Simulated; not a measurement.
TaSi3 and its competing phases

Method: DFT PBE, scalar-relativistic, plane waves, PAW. Settings: cutoff 420 eV, Γ-centred meshes spaced at most about 0.3 Å⁻¹, and about 0.25 Å⁻¹ or finer for metals (2π included), Gaussian smearing. No spin polarisation.

Energies over the elements count from the elements' standard structures at the same level, with no fitted energy shifts.

All energies are static (0 K, no zero-point motion). These runs have no spin–orbit coupling, which can matter for Ta.

The competitors are the elements and 4 reference phases of this chemical system (from databases or known types: Ta2Si, Ta3Si, Ta5Si3, TaSi2), relaxed at the same level; other known phases may be missing.

The candidate was reached from: TlIn3 type (P4/mmm).

```
CELL_PARAMETERS angstrom
2.82095 0.00000 0.00000
0.00000 2.82095 0.00000
0.00000 0.00000 7.58221
ATOMIC_POSITIONS crystal
Ta 0.00000 0.00000 0.00000
Si 0.50000 0.50000 0.74434
Si 0.00000 0.00000 0.50000
Si 0.50000 0.50000 0.25566
```

Task: Where does it stand against these competitors?

Result: Not stable. Its formation energy is 0.198 eV/atom. The lowest competing mixture at this composition is this:

| phase | space group | source | share of atoms | ΔE_f (eV/atom) |
| --- | --- | --- | --- | --- |
| Si | - | element | 0.2500 | -0.0007 |
| TaSi2 | P6_422 (No. 181) | COD | 0.7500 | -0.479 |

The lowest database cell of Si (-0.0007) lies slightly below the reference, hence the non-zero entry.

The mixture lies at -0.359 eV/atom, and the candidate lies 0.56 eV/atom above it. The candidate matches no cell in the subsets of the Crystallography Open Database and the Materials Project at hand. A phase this far over the hull is unlikely to be made.
